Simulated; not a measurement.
SiO2:
```yaml
crystal:
  lattice:
    - [4.18519, 0.00000, 0.00000]
    - [0.00000, 4.18519, 0.00000]
    - [0.00000, 0.00000, 2.66884]
  atoms:
    - { symbol: Si, position: [0.00000, 0.00000, 0.00000] }
    - { symbol: Si, position: [0.50000, 0.50000, 0.50000] }
    - { symbol: O, position: [0.30610, 0.30610, 0.00000] }
    - { symbol: O, position: [0.80610, 0.19390, 0.50000] }
    - { symbol: O, position: [0.19390, 0.80610, 0.50000] }
    - { symbol: O, position: [0.69390, 0.69390, 0.00000] }
```

This is the r²SCAN-relaxed structure.

Question: All from r²SCAN (plane waves, PAW), unless another level is named. Predict the Bader charges.

Answer: Si +3.35, O -1.67 e.

Space group P4_2/mnm (rutile). This is a known high-pressure phase of the composition, computed here at zero pressure and temperature. The cell was relaxed with r²SCAN under the symmetry of its start; whether a distortion lowers the energy is not shown.

Potentials: the later of the program's two PAW sets.
